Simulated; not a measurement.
A starting guess for Ge:

```xyz
2
Lattice="0.0000 2.8300 2.8300 2.8300 0.0000 2.8300 2.8300 2.8300 0.0000" Properties=species:S:1:pos:R:3 pbc="T T T"
Ge     2.8300     2.8300     2.8300
Ge     4.2450     4.2450     4.2450
```

Q: What pressure does the unnamed program at the PBEsol level (PAW) find here?

A: 0.6 GPa.

Q: Cell and atoms are relaxed under the start's symmetry. What changes?

A: The volume grows by 0.9 % and the energy changes by 0 meV/atom; space group Fd-3m. Structure at the end of this first relaxation, on a coarse k-mesh:
```xyz
2
Lattice="0.0000 2.8382 2.8382 2.8382 0.0000 2.8382 2.8382 2.8382 0.0000" Properties=species:S:1:pos:R:3 pbc="T T T"
Ge     2.8382     2.8382     2.8382
Ge     4.2574     4.2574     4.2574
```

The PBEsol relaxation kept the symmetry of its start.

Potentials: the earlier of the program's two PAW sets. The files were generated under PBE; for other functionals the program regenerates the frozen cores, and for LDA and PBEsol the local potential too.
